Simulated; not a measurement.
Given:

CaCd₂P₂:
```xyz
5
Lattice="4.2469 0.0000 0.0000 -2.1235 3.6780 0.0000 0.0000 0.0000 6.9275" Properties=species:S:1:pos:R:3 pbc="T T T"
Ca     0.0000     0.0000     0.0000
Cd     0.0000     2.4520     4.4217
Cd     2.1235     1.2260     2.5058
P      2.1235     1.2260     5.2736
P      0.0000     2.4520     1.6539
```

This is the PBEsol-relaxed structure. Tensor components refer to the Cartesian frame of this cell.

Q: All from PBEsol (plane waves, PAW), unless another level is named. Estimate the HSE06 gap on the PBEsol cell.

A: 1.74 eV.

Q: And the hole effective mass with spin–orbit coupling?

A: 0.13, 0.13, 0.70 mₑ (principal values).

Q: And the hole effective mass, band 1 of 2 at the edge?

A: 0.46 along x, 0.69 along z (mₑ).

Q: Next, the valence-band maximum?

A: at Γ.

Space group P-3m1. The workflow started from a Materials Project entry (that database holds measured and hypothetical structures alike); the Crystallography Open Database files this formula in space group No. 164, but the cells were not matched. Whether it is the stable phase at ambient conditions was not checked. The PBEsol relaxation kept the symmetry of its start; whether a distortion lowers the energy is not shown. Scalar-relativistic: spin–orbit coupling is off unless named, which matters more the heavier the elements.

Potentials: the later of the program's two PAW sets.
